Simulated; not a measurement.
Candidates compared on computed values. The energy that a pulse needs to warm a small volume, and the thermal time constant, scale with heat capacity per volume.

The yardstick is AlN. A cube of 50 nm edge is warmed by 100 K from 300 K, with the heat capacity held at its 300 K value. All rows have a gap.

Methods, by column: C_V, highest phonon, zero-point energy, vibrational entropy: PBE, harmonic phonons over the whole zone; volume per atom: PBE, relaxed cell.

Runs started from generated or typed cells of the structure named: PbF2; AlN; CaF2. Spin–orbit coupling is left out unless named.

| crystal | C_V at 300 K (J/(K·mol of atoms)) | V (Å³/atom) | highest phonon (cm⁻¹) | zero-point energy (meV/atom) | vibrational entropy at 300 K (J/(K·mol of atoms)) |
|---|---|---|---|---|---|
| SrO (rock salt) | 22.7 | 17.53 | 446 | 39 | 28.7 |
| PbF2 (fluorite) | 23.8 | 18.01 | 322 | 26 | 39.3 |
| BaF2 (fluorite) | 23.4 | 20.31 | 323 | 31 | 33.6 |
| AlN (wurtzite), reference | 15.5 | 10.65 | 882 | 95 | 10.7 |
| CdF2 (fluorite) | 22.8 | 13.72 | 376 | 38 | 30.3 |
| SrCl2 (fluorite) | 24.1 | 29.09 | 217 | 23 | 40.1 |
| CaF2 (fluorite) | 22.2 | 13.95 | 448 | 44 | 24.8 |

Model: share of the Dulong–Petit value = C_V/24.94; C per volume = C_V/(0.6022 V); energy = C per volume × edge³ × ΔT, with 1 nm³ = 10⁻²¹ cm³.

Question: Compute share of 3R, heat capacity per volume and energy for SrCl2, showing the steps.

Answer: 
1. share of 3R: 100 × 24.1/24.94 = 97 %
2. heat capacity per volume: 24.1/(0.6022 × 29.09) = 1.376 J/(K·cm³)
3. energy: 1.376 × 50³ × 100 × 10⁻⁶ = 17 fJ

Question: Put the candidates in order of heat capacity per volume, lowest first.

Answer: The same steps for every row:

| crystal | share of 3R (%) | C per volume (J/(K·cm³)) | energy (fJ) |
|---|---|---|---|
| SrO (rock salt) | 91 | 2.150 | 27 |
| PbF2 (fluorite) | 95 | 2.194 | 27 |
| BaF2 (fluorite) | 94 | 1.913 | 24 |
| AlN (wurtzite), reference | 62 | 2.417 | 30 |
| CdF2 (fluorite) | 91 | 2.760 | 35 |
| SrCl2 (fluorite) | 97 | 1.376 | 17 |
| CaF2 (fluorite) | 89 | 2.643 | 33 |

In order of heat capacity per volume, lowest first: SrCl2 (1.376 ± 0.074), BaF2 (1.913 ± 0.10), SrO (2.150 ± 0.12) ≈ PbF2 (2.194 ± 0.12), AlN (2.417 ± 0.13), CaF2 (2.643 ± 0.14) ≈ CdF2 (2.760 ± 0.15). The ± follows from allowances picked for this note (C_V 2 %, volume per atom 4 %, 3 % for the model), carried to first order and added in quadrature; ≈ joins neighbours closer than their two ± added in quadrature. On this figure 4 of 6 candidates do clearly better than the reference.

Question: How does share of 3R go with zero-point energy in this set, and what is the usual reason?

Answer: Share of 3R falls with zero-point energy in these rows (rank correlation −0.99 over 7 rows). The usual reason: stiff, high-frequency modes are frozen out at room temperature.

Constant-volume harmonic values; C_P is higher, by little in stiff crystals and by several percent in soft ones. Where several phases of a formula are at hand, those over 0.1 eV/atom above the lowest were not drawn (by r²SCAN where it compared them, else by the largest value; a layered or molecular lowest phase counts only with a dispersion term); other phases could lie lower still. Rows were sampled with a lean to familiar crystals, related or not, whatever their agreement with measurement; tables with many equal figures were not kept. Limits of the draw: crystals with a gap; no unfamiliar magnets, and cubic perovskites only if shown or known to be stable. As a rule kept out of such tables: 4f compounds, open-shell compounds run without a Hubbard term, cells found unstable in the tests at hand, cells close to a higher symmetry, and runs set to a pressure or over 12 % in volume from the crystal's fullest run.
